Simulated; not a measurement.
In plane-wave PAW PBE, SiO$_{2}$ in the trigonal phase (P3_121; Si on 3a, O on 6c) relaxes to a = 5.021 Å, c = 5.510 Å. Si has 4 nearest neighbours from 1.63 Å (tetrahedral); O has 2 nearest neighbours from 1.63 Å (bent). Its formation energy from the elements is -2.76 eV/atom, with no fitted shifts.

It is gapped at this level: 5.68 eV (indirect). The valence maximum lies at K and the conduction minimum at Γ. Electrons at the band edge weigh 0.50 mₑ (isotropic).

The PBE relaxation kept the symmetry of its start. The references are the lowest solids computed at this level, not always the standard phases (solids in place of the gases).

Potentials: the earlier of the program's two PAW sets.
